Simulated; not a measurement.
Relaxed CaTiO$_{3}$ (cubic perovskite):

```
CaTiO3
1.0
    7.68194     0.00000     0.00000
    3.84097     3.84097     0.00000
    0.00000     0.00000     3.84097
Ca Ti O
2 2 6
Direct
  0.00000   0.00000   0.00000
  0.50000   0.00000   0.00000
  0.00000   0.50000   0.50000
  0.50000   0.50000   0.50000
  0.75000   0.50000   0.50000
  0.25000   0.50000   0.50000
  0.00000   0.50000   0.00000
  0.50000   0.50000   0.00000
  0.25000   0.00000   0.50000
  0.75000   0.00000   0.50000
```

A phonon eigenvector at M = (0.5, 0.5, 0.0) is frozen into this cell: atom i moves by Q times the vector below, so Q is the largest atomic displacement, in Å. The cell is held. (q is in reciprocal vectors of the primitive cell; the cell shown is doubled to hold the pattern.)

| atom | x | y | z |
|---|---|---|---|
| O5 | 1.000 | 0.000 | 0.000 |
| O6 | -1.000 | 0.000 | 0.000 |
| O9 | 0.000 | -1.000 | 0.000 |
| O10 | 0.000 | 1.000 | 0.000 |

Atoms not listed stay in place.

Computed with PBEsol (plane waves to 420 eV, PAW, scalar-relativistic). k mesh 9×9×9 (Γ-centred), Fermi-Dirac smearing 0.05 eV. The energy includes the smearing's −TS. CaTiO3 is run without spin polarisation. CaTiO3 was relaxed with its symmetry unable to fall. This is a high-temperature form of CaTiO3. The zero of ΔE is the undisplaced structure.

```
Q (Å)   ΔE (eV/cell)
------  ------------
-0.100         0.414
-0.067         0.177
-0.033         0.043
0.000          0.000
0.033          0.043
0.067          0.177
0.100          0.414
```

Which DFPT wavenumber at M = (0.5, 0.5, 0.0) belongs to this mode?
A) 572 cm⁻¹
B) 234 cm⁻¹
C) 438 cm⁻¹
D) 18 cm⁻¹

A, 572 cm⁻¹. The curvature of the scan gives 573 cm⁻¹

(A displaced cell: forces are minus the slopes of the energy, force constants its curvatures, and phonons follow from these.)
